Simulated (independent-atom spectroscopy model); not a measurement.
## X-ray reflectivity of CaF₂ / LiF / GaN

Calculated: specular X-ray reflectivity by Parratt recursion with Névot-Croce roughness and Henke factors; no beam divergence or background; θ is the grazing angle of incidence, not 2θ. Photon energy 8047.8 eV; layers from the top.

```
layer  density (g/cm³)  thickness (nm)  roughness of its top (nm)
 CaF₂             2.78            17.5                       0.92
  LiF             2.28            5.11                       0.61
  GaN             6.15       substrate                       0.71
```

```
θ (°)  log₁₀ R
 0.09    -0.01
 0.13    -0.02
 0.17    -0.03
 0.21    -0.06
 0.25    -0.15
 0.29    -0.21
 0.33    -0.17
 0.37    -1.40
 0.41    -1.35
 0.45    -1.34
 0.49    -1.73
 0.53    -2.63
 0.57    -2.56
 0.61    -2.23
 0.65    -2.36
 0.69    -2.92
 0.73    -4.14
 0.77    -3.19
 0.81    -3.02
 0.85    -3.29
 0.89    -4.25
 0.93    -4.15
 0.97    -3.59
 1.01    -3.60
 1.05    -4.00
 1.09    -4.74
 1.13    -4.21
 1.17    -3.94
 1.21    -4.03
 1.25    -4.42
 1.29    -4.87
 1.33    -4.61
 1.37    -4.46
 1.41    -4.58
 1.45    -4.99
 1.49    -5.48
 1.53    -5.29
 1.57    -5.17
 1.61    -5.36
 1.65    -5.90
 1.69    -6.32
 1.73    -5.92
 1.77    -5.85
 1.81    -6.10
 1.85    -6.48
 1.89    -6.34
 1.93    -6.13
 1.97    -6.15
 2.01    -6.34
 2.05    -6.54
 2.09    -6.54
 2.13    -6.49
 2.17    -6.57
 2.21    -6.77
 2.25    -7.00
 2.29    -7.13
 2.33    -7.19
 2.37    -7.33
 2.41    -7.60
 2.45    -7.95
```

The reflectivity stays below one half from 0.37° on. Away from its ends the grid shows 11 minima deeper than 0.02 in log₁₀ R, and log₁₀ R is -8.0 at 2.45°.
